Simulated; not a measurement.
hypothetical YSi (rock salt)

```
YSi
1.0
    0.00000     2.91708     2.91708
    2.91708     0.00000     2.91708
    2.91708     2.91708     0.00000
Si Y
1 1
Direct
  0.00000   0.00000   0.00000
  0.50000   0.50000   0.50000
```

The slice is a {100} plane (indices of the conventional cell) through the point (0.000, 0.000, 0.000) (fractional), spanned by u = [100] and v = [0 1 -1] in vectors of this cell: u (4.13 Å) and v (4.13 Å, at 90° to u). It covers one period; positions are fractions (u, v).

Method: r2SCAN (plane waves to 500 eV, PAW, scalar-relativistic). k mesh 14×14×14. Near the nuclei the fields are pseudised (PAW); where an atom keeps semicore shells as valence, they peak there. YSi is run without spin polarisation. YSi was placed on the rocksalt prototype; in this space group it isn't among the measured cells at hand, so it is a hypothetical phase, unless it forms under other conditions. YSi was relaxed with its symmetry unable to fall.

What is the valence density on the shortest Si–Y line in this plane (2.92 Å), at its minimum between the atoms?

0.22 e/Å³.

The ELF has a maximum in the middle third of the Si–Y line. Where, and how high?

0.81, 1.0 Å from Si.

What is the ELF at the density minimum of the shortest Si–Y line in this plane (2.92 Å)?

0.3.

Predict the map of the electrostatic potential energy of an electron, from the cell's mean on the slice.


```
|xxxxxxxxxxxx  ++%%@@@@@@@@@@@@@@%%++  xxxxxxxxxx|
|xxxxxxxxxxxx..++##%%%%%%%%%%%%%%##++..xxxxxxxxxx|
|xxxxxxxxxx  --++######******######++--  xxxxxxxx|
|xxxxxxxxxx..==++++++==------==++++++==..xxxxxxxx|
|xxxxxx  ..--====--::          ::--====--..  xxxx|
|    ..--======::                  ::======--..  |
|++++++++++==::      xxxxxxxxxx      ::==++++++++|
|%%%%####++--    xxxxxxxxxxxxxxxxxx    --++####%%|
|@@@@%%##++::    xxxxxxxxxxxxxxxxxx    ::++##%%@@|
|@@@@%%##==    xxxxxxxxxxxxxxxxxxxxxx    ==##%%@@|
|@@@@%%**--    xxxxxxxxxxxxxxxxxxxxxx    --**%%@@|
|@@@@%%**--    xxxxxxxxxxxxxxxxxxxxxx    --**%%@@|
|@@@@%%**--    xxxxxxxxxxxxxxxxxxxxxx    --**%%@@|
|@@@@%%##==    xxxxxxxxxxxxxxxxxxxxxx    ==##%%@@|
|@@@@%%##++::    xxxxxxxxxxxxxxxxxx    ::++##%%@@|
|%%%%####++--    xxxxxxxxxxxxxxxxxx    --++####%%|
|++++++++++==::      xxxxxxxxxx      ::==++++++++|
|    ..--======::                  ::======--..  |
|xxxxxx  ..--====--::          ::--====--..  xxxx|
|xxxxxxxxxx..==++++++==------==++++++==..xxxxxxxx|
|xxxxxxxxxx  --++######******######++--  xxxxxxxx|
|xxxxxxxxxxxx..++##%%%%%%%%%%%%%%##++..xxxxxxxxxx|
|xxxxxxxxxxxx  ++%%@@@@@@@@@@@@@@%%++  xxxxxxxxxx|
|xxxxxxxxxxxx  ++%%@@@@@@@@@@@@@@%%++  xxxxxxxxxx|
```
Scale: ten equal steps from 0.00 (start of ' ') to 8.09 (end of '@'), in the order ' .:-=+*#%@'. Values: electrostatic potential energy of an electron, from the cell's mean, in eV. The map has 24 points along u (two characters each, u = 0 at the left) and 24 along v (v = 0 in the bottom row). Points within 1 Å of a nucleus are blanked (x), as the pseudised field means little there. Values under 0 eV are set to 0. The zero, the cell's mean, hangs on the PAW cores.
